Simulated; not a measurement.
Phonons of a relaxed structure of ZrRu by density-functional perturbation theory (low response-accuracy setting, no LO–TO term) at Γ and zone-boundary points with q components 0 or ½ of the primitive reciprocal vectors. Method: PBEsol (plane waves to 420 eV, PAW, scalar-relativistic). Γ-centred k-mesh 14×14×14, Fermi–Dirac smearing 0.05 eV. The values are rounded to 5 cm⁻¹; in metals and narrow-gap cells they move by 10 % and more with mesh and smearing.

```yaml
crystal:
  lattice:
    - [3.23188, 0.00000, 0.00000]
    - [0.00000, 3.23188, 0.00000]
    - [0.00000, 0.00000, 3.23188]
  atoms:
    - { symbol: Ru, position: [0.00000, 0.00000, 0.00000] }
    - { symbol: Zr, position: [0.50000, 0.50000, 0.50000] }
```

Space group Pm-3m (No. 221), CsCl type.

Problem. Is this structure dynamically stable at those wavevectors?

Solution. No instability shows at these points (nothing beyond 15i cm⁻¹, the threshold used here). Other wavevectors were not sampled, so this does not prove stability.

Problem. Give the phonon wavenumbers.

Solution. 
```json
[
 {"q": "Γ", "wavenumbers (cm⁻¹; i marks imaginary)": "0 (×3), 190 (×3)"},
 {"q": "X (½, 0, 0)", "wavenumbers (cm⁻¹; i marks imaginary)": "110 (×2), 155 (×2), 185, 280"},
 {"q": "M (½, ½, 0)", "wavenumbers (cm⁻¹; i marks imaginary)": "135, 150, 170 (×2), 230 (×2)"},
 {"q": "R (½, ½, ½)", "wavenumbers (cm⁻¹; i marks imaginary)": "190 (×3), 215 (×3)"}
]
```

No spin polarisation in the result.
